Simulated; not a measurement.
**CaPd and its competing phases**

Theory: DFT PBE, scalar-relativistic, plane waves, PAW. All cells share a 420 eV cutoff and Γ-centred k meshes spaced at most about 0.3 Å⁻¹ (about 0.25 or finer for metals, 2π included). No spin polarisation.

Energies over the elements count from the elements' standard structures at the same level, with no fitted energy shifts.

These are static total energies at zero pressure.

The competitors are the elements and 7 reference phases of this chemical system (from databases or known types: Ca3Pd, Ca3Pd2, Ca5Pd2, CaPd, CaPd2, CaPd3, CaPd5), relaxed at the same level; other known phases may be missing.

The candidate was reached from: thin slice cut from a crystal along (111). Only a and b repeat, and vacuum parts the sheet from its images along c.

```cif
data_structure
_symmetry_space_group_name_H-M 'P 1'
_symmetry_Int_Tables_number 1
_cell_length_a 4.4949
_cell_length_b 4.4949
_cell_length_c 25.8240
_cell_angle_alpha 90.000
_cell_angle_beta 90.000
_cell_angle_gamma 120.000
_cell_volume 451.85
loop_
_atom_site_label
_atom_site_type_symbol
_atom_site_fract_x
_atom_site_fract_y
_atom_site_fract_z
_atom_site_occupancy
Ca1 Ca 0.00000 0.00000 0.29362 1
Pd1 Pd 0.66667 0.33333 0.32595 1
```

Q: Is it stable, and against what?

A: Not the lowest form: another structure of the same formula lies lower. Its formation energy is 0.309 eV/atom. The lowest competing phase at this composition is this:

```
phase      space group             source  share of atoms  ΔE_f (eV/atom)
 CaPd  Pm-3m (No. 221)  Materials Project          1.0000          -0.664
```

The candidate lies 0.97 eV/atom above this phase. The rivals are bulk phases, so the margin includes the cost of making a free sheet.
